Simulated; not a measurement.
A starting guess for LaF:

```xyz
4
Lattice="1.7618 1.0172 9.2644 -1.7618 1.0172 9.2644 0.0000 -2.0344 9.2644" Properties=species:S:1:pos:R:3 pbc="T T T"
La     0.0000     0.0000     3.4191
La     0.0000     0.0000    24.3741
F      0.0000     0.0000    10.9086
F      0.0000     0.0000    16.8846
```

What pressure and largest force component does r²SCAN+D4 in a plane-wave PAW code find here?

-2.8 GPa and 3.21 eV/Å.

Cell and atoms are relaxed under the start's symmetry. What changes?

The volume shrinks by 9.5 % and the energy changes by -503 meV/atom; space group R-3m. Structure at the end of this first relaxation, on a coarse k-mesh:
```xyz
4
Lattice="1.9757 1.1407 6.6668 -1.9757 1.1407 6.6668 0.0000 -2.2814 6.6668" Properties=species:S:1:pos:R:3 pbc="T T T"
La     0.0000     0.0000     1.8134
La     0.0000     0.0000    18.1870
F      0.0000     0.0000     7.4348
F      0.0000     0.0000    12.5656
```

The start of the workflow was typed in or built on a structure type; neither database checked (COD, Materials Project) lists it. Whether it is the stable phase at ambient conditions was not checked. Symmetry was held in the r²SCAN+D4 relaxation; whether a distortion lowers the energy is not shown. Scalar-relativistic: spin–orbit coupling is off unless named, which matters more the heavier the elements.

Potentials: the earlier of the program's two PAW sets. The files were generated under PBE; for other functionals the program regenerates the frozen cores, and for LDA and PBEsol the local potential too.
